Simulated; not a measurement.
A starting guess for MgS:

```
CELL_PARAMETERS angstrom
      3.66739     0.00000     0.00000
      0.00000     3.66739     0.00000
      0.00000     0.00000     6.45757
ATOMIC_POSITIONS crystal
  Mg 0.00000 0.50000 0.00000
  Mg 0.50000 0.00000 0.50000
  S  0.00000 0.00000 0.25000
  S  0.00000 0.00000 0.75000
```

### Question
What pressure does PBEsol in a plane-wave PAW code find here?

### Answer
4.2 GPa.

### Question
Cell and atoms are relaxed under the start's symmetry. What changes?

### Answer
The volume grows by 5.2 % and the energy changes by -28 meV/atom; space group P4_2/mmc. Structure at the end of this first relaxation, on a coarse k-mesh:
```
CELL_PARAMETERS angstrom
      3.67885     0.00000     0.00000
      0.00000     3.67885     0.00000
      0.00000     0.00000     6.75164
ATOMIC_POSITIONS crystal
  Mg 0.00000 0.50000 0.00000
  Mg 0.50000 0.00000 0.50000
  S  0.00000 0.00000 0.25000
  S  0.00000 0.00000 0.75000
```

The cell is a constructed one: a structure type filled with these elements; neither database checked (COD, Materials Project) lists it. COD files the formula under space group No. 225, so this cell is another polymorph or a model. Its standing as an ambient phase is unchecked. The cell was relaxed with PBEsol under the symmetry of its start; its stability against distortions is not shown here.

Potentials: the later of the program's two PAW sets.
